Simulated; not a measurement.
PaTe (rocksalt structure)

Method: PBE with spin–orbit coupling; two-component spinors; PAW, 420 eV, Γ-centred 10×10×10 mesh, 0.05 eV Gaussian smearing. The datasets are the program's generated set soft_2.

```
CELL_PARAMETERS angstrom
0.00000 3.07813 3.07813
3.07813 0.00000 3.07813
3.07813 3.07813 0.00000
ATOMIC_POSITIONS crystal
Pa 0.50000 0.50000 0.50000
Te 0.00000 0.00000 0.00000
```

The cell was built from a prototype; rock salt is the usual structure of such lanthanide and actinide compounds.

Magnetic state: ferromagnetic, site spin moments Pa 0.16 μB, along [001] (Cartesian), which lowers the symmetry.

The cell has space group Fm-3m (read at 0.01 Å). In it the stress is -0.03, -0.03, 0.06, 0.00, 0.00, 0.00 GPa, so the shape isn't fully relaxed, and the largest force component 0.000 eV/Å. Each change below starts from this cell, without further relaxation. Stress is in GPa, positive in compression, in the order xx, yy, zz, yz, xz, xy; energies are counted from the cell above and are free energies with the smearing's entropy, which match forces and stress in a metal.

Problem. What happens when atom 1 (Pa) is moved by 0.02 Å along z?

Solution. The energy changes by 1.6 meV per cell, and the force on it along the shift is -0.164 eV/Å (−F/u = 8.18 eV/Å²). Stress: -0.03, -0.03, 0.11, 0.00, 0.00, 0.00.
```
atom  Fx (eV/Å)     Fy      Fz
 Pa1      0.000  0.000  -0.164
 Te2      0.000  0.000   0.164
```
In a harmonic crystal the energy would rise by −½F·u = ½ × 8.18 × 0.02² eV = 1.6 meV, which matches.

Problem. What stress follows from an engineering strain of 1 % in xx, atoms carried along?

Solution. -2.08, -0.09, 0.02, 0.00, 0.00, 0.00 GPa; the energy changes by 3.9 meV per cell.
The change of the stress over the strain gives a clamped-atom stiffness of about 205 GPa for this component, a secant value that lies under the elastic constant in tension and over it in compression, by several per cent for each per cent of strain.
In a harmonic crystal the energy would rise by V(½Cε² − σ₀ε), with σ₀ the stress of the unstrained cell, = 3.9 meV, which matches.

Site moments are of spin, integrated over Gaussian weights of 0.5 Å, which gives about a tenth less on f atoms than spheres do.

Run times: 3 timed runs behind this (inputs of 2 atoms) took 38 s to 3.4 min of wall time each, on 4 threads (processor not recorded). The program was a development build.
